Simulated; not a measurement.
Na$_{2}$IrO$_{3}$ in space group C2/m (No. 12; Pearson symbol mS24) at seven volumes, r²SCAN (plane waves, PAW), shape and atoms relaxed at each. One row is withheld.

```csv
V (Å³/atom),P (GPa)
10.250,?
10.588,7.41
10.926,3.42
11.264,0.00
11.601,-2.89
11.939,-5.36
12.277,-7.46
```

**Question.** Fit the shown pressures and predict the withheld one.

**Answer.** Third-order Birch–Murnaghan: P = (3/2)B₀(x^(7/2) − x^(5/2))[1 + (3/4)(B′ − 4)(x − 1)] with x = (V₀/V)^(2/3). Least squares on the six rows gives V₀ = 11.264 Å³/atom, B₀ = 104.6 GPa, B′ = 4.36. At V = 10.250, x = 1.0649 and P = 12.13 GPa. The run itself gave 11.62 GPa. This miss is far larger than the fit's residuals on the six rows: over the last step of compression the relaxed b axis shortens much more than over the steps before, so the cell leaves the smooth branch that the fit extends.

The workflow started from a Materials Project entry (that database holds measured and hypothetical structures alike); the Crystallography Open Database copy checked does not list it. Its standing as an ambient phase is unchecked. The r²SCAN relaxation kept the symmetry of its start; its stability against distortions is not shown here. Spin order of the final state: ferromagnetic, the one antiferromagnetic start that was tried fell back to this state, so no antiferromagnetic state was compared. The real compound orders as a zigzag antiferromagnet. Other orbital occupations within this spin state were not tried. No Hubbard U is applied. Spin–orbit coupling is left out wherever it is not named.

Potentials: the earlier of the program's two PAW sets. The files were generated under PBE; for other functionals the program regenerates the frozen cores, and for LDA and PBEsol the local potential too.
